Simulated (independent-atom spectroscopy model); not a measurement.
Line intensities are computed for a thin foil, without absorption or detector efficiency. Only a fixed set of main lines is modelled (Kα, Kβ; from Sc Lℓ, Lη, Lα, Lβ1-4,6,15, Lγ1-3; from Gd Mα and Mβ, which are rough), and Siegbahn partners within 80 eV are merged at their weighted mean. Lines under 0.5 % are left out. Conditions: 300 keV beam, spectrum up to 20 keV.

Q: Which composition gives this spectrum?

| energy (keV) | relative intensity |
| --- | --- |
| 0.556 | 8.0 |
| 0.568 | 2.3 |
| 0.637 | 60.2 |
| 0.648 | 18.6 |
| 0.720 | 3.7 |
| 1.037 | 4.6 |
| 1.068 | 1.8 |
| 1.188 | 94.0 |
| 1.219 | 39.8 |
| 1.291 | 5.2 |
| 1.582 | 81.2 |
| 1.633 | 22.6 |
| 5.895 | 100.0 |
| 6.490 | 13.4 |
| 6.753 | 2.1 |
| 7.650 | 47.7 |
| 7.857 | 0.56 |
| 8.607 | 4.0 |
| 8.709 | 20.8 |
| 8.738 | 0.51 |
| 8.847 | 5.3 |
| 9.048 | 8.2 |
| 9.876 | 84.4 |
| 10.144 | 3.7 |
| 10.490 | 2.3 |
| 10.980 | 12.1 |

In this model the signal per atom, relative to the largest, is 0.616 for the peak at 5.895, 0.579 for the peak at 1.188, 1.00 for the peak at 1.582.

A. LuMn₂Ge₂
B. LuMn₆Ge₆
C. Lu₄MnGe₈
D. LuMnGe₂

A: A. Assignments: 0.556 Mn Lℓ, 0.568 Mn Lη, 0.637 Mn Lα1,2, 0.648 Mn Lβ1, 0.720 Mn Lβ3,4, 1.037 Ge Lℓ, 1.068 Ge Lη, 1.188 Ge Lα1,2, 1.219 Ge Lβ1, 1.291 Ge Lβ3,4, 1.582 Lu Mα1,2, 1.633 Lu Mβ, 5.895 Mn Kα1,2, 6.490 Mn Kβ1,3, 6.753 Lu Lℓ, 7.650 Lu Lα1,2, 7.857 Lu Lη, 8.607 Lu Lβ4, 8.709 Lu Lβ1, 8.738 Lu Lβ6, 8.847 Lu Lβ3, 9.048 Lu Lβ2,15, 9.876 Ge Kα1,2, 10.144 Lu Lγ1, 10.490 Lu Lγ2,3, 10.980 Ge Kβ1,3. Intensity over signal per atom gives Mn 100.0/0.616 ≈ 160, Ge 94.0/0.579 ≈ 160, Lu 81.2/1.00 ≈ 81, in the ratio 2 : 2 : 1.
